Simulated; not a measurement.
Mo3Ir:
```
CELL_PARAMETERS angstrom
      3.91395     0.00000     0.00000
      0.00000     3.91395     0.00000
      0.00000     0.00000     3.91395
ATOMIC_POSITIONS crystal
  Mo 0.00000 0.50000 0.50000
  Mo 0.50000 0.50000 0.00000
  Mo 0.50000 0.00000 0.50000
  Ir 0.00000 0.00000 0.00000
```

Relaxed with PBEsol. Special points in fractions of this cell's reciprocal vectors: Γ (0.000, 0.000, 0.000); X (0.000, 0.500, 0.000); M (0.500, 0.500, 0.000); R (0.500, 0.500, 0.500).

Task: List the band energies nearest the Fermi level at these points for PBEsol with spin–orbit coupling (plane waves, PAW).

Result: In eV from the Fermi level; about four levels below and three above (degenerate sets whole), none deeper than 8.9 eV; points with the same levels are listed once.

```tsv
k	below	above
Γ	-1.67 -1.67 -1.67 -1.67 -1.34 -1.34	1.04 1.04 1.04 1.04
X	-1.83 -1.83 -0.12 -0.12	0.24 0.24 0.39 0.39
M	-2.02 -2.02 -1.73 -1.73	0.47 0.47 0.48 0.48 0.48 0.48
R	-1.15 -1.15 -1.15 -1.15 -1.04 -1.04	0.46 0.46 1.19 1.19 1.19 1.19
```

Space group Pm-3m (Cu3Au type). A made-up cell: these elements were put on the sites of a structure type; neither database checked (COD, Materials Project) lists it. Its standing as an ambient phase is unchecked. The cell was relaxed with PBEsol under the symmetry of its start; of distortions, only those at the zone centre were tested. The run is not spin-polarised.

Potentials: the earlier of the program's two PAW sets. The files were generated under PBE; for other functionals the program regenerates the frozen cores, and for LDA and PBEsol the local potential too.
